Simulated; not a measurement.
As$_{2}$Pt:
```
CELL_PARAMETERS angstrom
      6.00938     0.00000     0.00000
      0.00000     6.00938     0.00000
      0.00000     0.00000     6.00938
ATOMIC_POSITIONS crystal
  Pt 0.00000 0.00000 0.00000
  Pt 0.50000 0.00000 0.50000
  Pt 0.50000 0.50000 0.00000
  Pt 0.00000 0.50000 0.50000
  As 0.38395 0.38395 0.38395
  As 0.11605 0.61605 0.88395
  As 0.88395 0.11605 0.61605
  As 0.61605 0.88395 0.11605
  As 0.61605 0.61605 0.61605
  As 0.88395 0.38395 0.11605
  As 0.11605 0.88395 0.38395
  As 0.38395 0.11605 0.88395
```

Relaxed with r²SCAN. Special points in fractions of this cell's reciprocal vectors: Γ (0.000, 0.000, 0.000); X (0.000, 0.500, 0.000); M (0.500, 0.500, 0.000); R (0.500, 0.500, 0.500); X1 (0.500, 0.000, 0.000).

**Question.** List the band energies nearest the valence-band maximum at these points for r²SCAN (plane waves, PAW).

**Answer.** In eV from the valence-band maximum; about four levels below and three above (degenerate sets whole), none deeper than 8.9 eV; points with the same levels are listed once.

```tsv
k	below	above
Γ	-2.60 -2.60 -2.60 -1.04 -1.04 -1.04	0.74 0.74 0.74
X	-1.30 -1.30 -0.96 -0.96	1.64 1.64 1.76 1.76
M	-0.61 -0.61 -0.61 -0.61	2.05 2.05 2.05 2.05
R	-0.76 -0.76 -0.76 -0.76	0.36 0.36 0.36 0.36
```

Space group Pa-3. The cell was relaxed with r²SCAN under the symmetry of its start. No spin polarisation was allowed. Scalar-relativistic: spin–orbit coupling is off unless named, which matters more the heavier the elements.

Potentials: the later of the program's two PAW sets.
